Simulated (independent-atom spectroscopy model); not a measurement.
**Angle-resolved photoemission from 1.2 nm MoS₂ on Si**

Simulated: angle-resolved photoelectron peak ratio of a uniform film on a substrate, with effective attenuation lengths from TPP-2M inelastic mean free paths (nominal band gaps) corrected for elastic scattering by the single-scattering albedo, Dirac-Hartree-Slater cross sections, magic-angle geometry in the dipole approximation. Angles are from the surface normal. Film MoS₂ (4.57 g/cm³) on Si (2.33 g/cm³), photon energy 5414.7 eV, peaks Mo 2p3/2 (film) and Si 1s (substrate).

Attenuation lengths: 4.27 nm for the film peak in the film, 5.15 nm for the substrate peak in the film and 6.42 nm in the substrate.

The ratio is R = R∞·[1 − exp(−d/(L_f cos θ))]/exp(−d/(L_s cos θ)), with L_f and L_s the first two lengths and R∞ = 0.7478 the ratio of the bulk signals, which holds the third.

```tsv
emission angle (°)	film/substrate ratio
0	0.231
10	0.235
20	0.247
30	0.271
40	0.311
45	0.341
50	0.380
55	0.435
```
